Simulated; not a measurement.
WC, first-principles data

WC:
```yaml
crystal:
  lattice:
    - [0.00000, 2.17280, 2.17280]
    - [2.17280, 0.00000, 2.17280]
    - [2.17280, 2.17280, 0.00000]
  atoms:
    - { symbol: W, position: [0.00000, 0.00000, 0.00000] }
    - { symbol: C, position: [0.50000, 0.50000, 0.50000] }
```

Space group Fm-3m (No. 225), rock salt; conventional cell a = b = c = 4.3456 Å, α = β = γ = 90.00°.

Method: plane-wave PAW PBEsol. Geometry: relaxed at this level of theory. Other levels are named where they apply.

**Cell and energy**

```yaml
volume_per_atom: 10.26 Å³
density: 15.85 g/cm³
Formation energy from the elements (no fitted shifts): 0.21 eV/atom
```

**Electronic structure**

```yaml
electronic_character: metallic (no gap)
Density of states at the Fermi level: 0.54 states/eV per atom (mean over ±0.08 eV)
Gap with spin–orbit coupling: none (metallic)
```

**Mechanics**

```yaml
Bulk modulus (Birch–Murnaghan fit): 390 GPa
Pressure derivative B′: 4.3
Elastic constants (relaxed ions, GPa): C11 = 808, C12 = 182, C44 = 123
mechanical_stability: stable (all eigenvalues of C positive)
hill_bulk_and_shear_moduli: 390 and 181 GPa
Young's modulus: 470 GPa
Poisson's ratio: 0.30
debye_temperature_from_the_elastic_constants: 517 K
```

**Phonons**

```yaml
highest_zone_centre_frequency: 416 cm^-1
zone_centre_stability: no imaginary mode at Γ
```

The first step of the workflow began from a Materials Project structure, measured or hypothetical; the Crystallography Open Database copy checked does not list it. It is not the phase usual at ambient conditions (space group No. 187). The cell was relaxed with PBEsol under the symmetry of its start. No spin polarisation was allowed. Its formation energy is positive at this level, so the cell may be metastable or incomplete. As this level gives no gap, shear constants depend on the k-mesh and smearing (Fermi–Dirac, 0.1 eV here). As this level gives no gap, phonon frequencies hold no LO–TO term and depend on the k-mesh and smearing (Fermi–Dirac, 0.1 eV here). The references are the lowest solids computed at this level, not always the standard phases. Spin–orbit coupling is left out wherever it is not named.

Potentials: the earlier of the program's two PAW sets. The files were generated under PBE; for other functionals the program regenerates the frozen cores, and for LDA and PBEsol the local potential too.
